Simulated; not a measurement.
MgTe:
```yaml
crystal:
  lattice:
    - [5.53136, 0.00000, 0.00000]
    - [0.00000, 5.53136, 0.00000]
    - [0.00000, 0.00000, 4.60091]
  atoms:
    - { symbol: Mg, position: [0.50000, 0.00000, 0.10649] }
    - { symbol: Mg, position: [0.00000, 0.50000, 0.89351] }
    - { symbol: Te, position: [0.00000, 0.00000, 0.00000] }
    - { symbol: Te, position: [0.50000, 0.50000, 0.00000] }
```

Relaxed with LDA. Special points in fractions of this cell's reciprocal vectors: Γ (0.000, 0.000, 0.000); X (0.000, 0.500, 0.000); M (0.500, 0.500, 0.000); Z (0.000, 0.000, 0.500); R (0.000, 0.500, 0.500); A (0.500, 0.500, 0.500).

Problem. List the band energies nearest the Fermi level at these points for DFT-LDA with PAW potentials.

Solution. In eV from the Fermi level; about four levels below and three above (degenerate sets whole), none deeper than 8.9 eV; points with the same levels are listed once.

```csv
k,below,above
Γ,-1.61 -0.90 -0.90 -0.22,0.10 0.64 3.49
X,-2.69 -2.69 -0.76 -0.76,2.58 2.58 3.96 3.96
M,-0.61 -0.61 -0.16 -0.16,3.34 3.34 3.89 3.89
Z,-3.30 -1.06 -0.76 -0.76,0.42 2.07 3.10
R,-2.49 -2.49 -2.29 -2.29,2.52 2.52 3.77 3.77
A,-2.01 -2.01 -0.05 -0.05,0.87 0.87 4.82 4.82
```

Space group P4/nmm. The cell is a constructed one: a structure type filled with these elements; neither database checked (COD, Materials Project) lists it. COD files the formula under space group No. 186. Its standing as an ambient phase is unchecked. The cell was relaxed with LDA under the symmetry of its start; its stability against distortions is not shown here. A crystal of weakly bound layers computed without a dispersion correction: the cell and the soft elastic constants depend strongly on that. Spin–orbit coupling is left out wherever it is not named.

Potentials: the earlier of the program's two PAW sets. The files were generated under PBE; for other functionals the program regenerates the frozen cores, and for LDA and PBEsol the local potential too.
